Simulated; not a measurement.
ZnF2:
```
ZnF2
1.0
    4.80082     0.00000     0.00000
    0.00000     4.80082     0.00000
    0.00000     0.00000     3.17520
Zn F
2 4
Direct
  0.50000   0.50000   0.50000
  0.00000   0.00000   0.00000
  0.69563   0.69563   0.00000
  0.30437   0.30437   0.00000
  0.80437   0.19563   0.50000
  0.19563   0.80437   0.50000
```

Relaxed with PBE. Special points in fractions of this cell's reciprocal vectors: Γ (0.000, 0.000, 0.000); X (0.000, 0.500, 0.000); M (0.500, 0.500, 0.000); Z (0.000, 0.000, 0.500); R (0.000, 0.500, 0.500); A (0.500, 0.500, 0.500).

Question: List the band energies nearest the valence-band maximum at these points for PBE in a plane-wave PAW code.

Answer: In eV from the valence-band maximum; about four levels below and three above (degenerate sets whole), none deeper than 8.9 eV; points with the same levels are listed once.

| k | below | above |
|---|---|---|
| Γ | -0.86 -0.23 -0.23 -0.01 | 3.52 9.09 9.73 9.73 |
| X | -0.55 -0.55 -0.30 -0.30 | 6.03 6.03 10.59 10.59 |
| M | -1.02 -1.02 -0.25 -0.25 | 6.86 6.86 9.22 9.22 |
| Z | -1.12 -1.12 -1.09 -1.09 | 8.11 8.11 11.80 11.80 |
| R | -1.10 -1.10 0.00 0.00 | 8.56 8.56 10.34 10.34 |
| A | -1.08 -1.08 -0.75 -0.75 | 7.95 7.95 11.52 11.52 |

Space group P4_2/mnm (rutile). The cell was relaxed with PBE under the symmetry of its start.

Potentials: the later of the program's two PAW sets.
